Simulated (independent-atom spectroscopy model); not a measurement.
# Rb₂InCuBr₆: electron backscattering and penetration

Material: Rb₂InCuBr₆, density 4.332 g/cm³ (from a DFT-relaxed cell). Monte Carlo simulation with 6000 electron tracks, free-atom Dirac elastic cross sections and the Joy-Luo stopping power; no straggling, secondaries or channelling.

Beam tilt 45° from the normal.

```
beam (keV)  backscatter coefficient  mean exit energy / beam energy  depth holding 99 % of tracks (nm)  median deposition depth (nm)  radius holding 90 % of exits (nm)
         7                     0.45                            0.74                                380                           100                                230
        20                     0.45                            0.76                               2000                           580                               1200
        25                     0.45                            0.76                               3000                           840                               1800
```

Run: 1.1 s of CPU time on 1 thread of Intel(R) Xeon(R) Processor @ 2.60GHz (shared host), peak memory 0.87 GiB.
